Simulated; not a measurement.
CoSi:
Space group P2₁3 (No. 198); a = b = c = 4.3826 Å, α = β = γ = 90.00°

| atom | site | symmetry | x | y | z |
|---|---|---|---|---|---|
| Co | 4a | .3. | 0.1457 | 0.1457 | 0.1457 |
| Si | 4a | .3. | 0.8436 | 0.8436 | 0.8436 |

Relaxed with plane-wave PAW r²SCAN. Indices refer to the conventional cell of P2_13, a = b = c = 4.383 Å, α = β = γ = 90.00°.

Simulate the powder diffraction pattern (Fe Kα, λ = 1.93735 Å; lines above 1 %) up to 2θ = 90°.

Simulated powder pattern, Fe Kα, λ = 1.93735 Å (kinematic, ideal powder, no thermal factors, no anomalous dispersion; the 30 strongest lines at most, above 1 %, up to 2θ = 90°):

| 2θ (°) | d (Å) | I/Imax (%) | hkl |
|---|---|---|---|
| 36.43 | 3.099 | 21 | (110) |
| 45.02 | 2.530 | 16 | (111) |
| 52.47 | 2.191 | 9.8 | (200) |
| 59.24 | 1.960 | 100 | (210)+(201) |
| 65.56 | 1.789 | 47 | (211) |
| 83.07 | 1.461 | 6.4 | (221) |
| 88.69 | 1.386 | 3.6 | (301)+(310) |

Symmetry was held in the r²SCAN relaxation. The run is not spin-polarised.

Potentials: the earlier of the program's two PAW sets. The files were generated under PBE; for other functionals the program regenerates the frozen cores, and for LDA and PBEsol the local potential too.
